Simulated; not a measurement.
# Data sheet: NiO (DFT)

NiO:
```xyz
4
Lattice="1.4738 0.8509 4.7931 -1.4738 0.8509 4.7931 0.0000 -1.7018 4.7931" Properties=species:S:1:pos:R:3 pbc="T T T"
Ni     0.0000     0.0000     0.0000
O      0.0000     0.0000     3.5948
Ni     0.0000     0.0000     7.1896
O      0.0000     0.0000    10.7845
```
The run is spin-polarised; directions of the spins, atom by atom: ↑ 0 ↓ 0.

Space group R-3m (No. 166), nearly rock salt; conventional cell a = b = 2.948 Å, c = 7.190 Å, α = β = 90.00°, γ = 120.00°.

Method: DFT-r²SCAN with PAW potentials. Structure relaxed to zero pressure with the same functional. Other levels are named where they apply.

Cell and energy:

| Property | Value |
|---|---|
| Volume per atom | 9.02 Å³ |
| Density | 6.88 g/cm³ |
| Formation energy from the elements (no fitted shifts) | -1.15 eV/atom |

Electronic structure:

| Quantity | Result |
|---|---|
| Band gap | 2.37 eV (indirect) |
| Valence-band maximum | off the standard path, at k = (0.188, 0.344, 0.344) in fractions of the reciprocal vectors |
| Conduction-band minimum | off the standard path, at k = (0.266, 0.266, 0.479) in fractions of the reciprocal vectors |
| Direct gap at the conduction-band minimum | 2.59 eV |
| Electron effective mass | 0.97, 1.1, 1.2 mₑ (principal values) |
| Hole effective mass | 0.77, 0.92, 7.0 mₑ (principal values) |

Magnetism:

| Item | Value |
|---|---|
| Magnetic order | antiferromagnetic |
| Net moment | 0.00 μB per atom |

Mechanics:

| Quantity | Result |
|---|---|
| Bulk modulus (Birch–Murnaghan fit) | 217 GPa |
| Pressure derivative B′ | 4.4 |
| Mechanical stability | stable (all eigenvalues of C positive) |
| Hill bulk and shear moduli | 217 and 101 GPa |
| Young's modulus | 262 GPa |
| Poisson's ratio | 0.30 |
| Debye temperature from the elastic constants | 612 K |

Charges:

| Item | Value |
|---|---|
| Bader charges | Ni +1.25, O -1.25 e |

The cell lies within 0.08 Å of space group Fm-3m (rock salt), so the lower symmetry may be a remainder of the relaxation or due to the spin order. Symmetry was held in the r²SCAN relaxation, as lowered by the spin order. The final state is antiferromagnetic, chosen from 3 collinear starts compared on coarse meshes (ties went to the first, and starts can fall back to one state), not a proven ground state. Textbook magnetic order: antiferromagnetic. Other orbital occupations within this spin state were not tried. No Hubbard U is applied. Point labels and valley counts follow the cell and symmetry of the run, lower than the named group. The references are the lowest solids computed at this level, not always the standard phases (solids in place of the gases).

Potentials: the later of the program's two PAW sets.
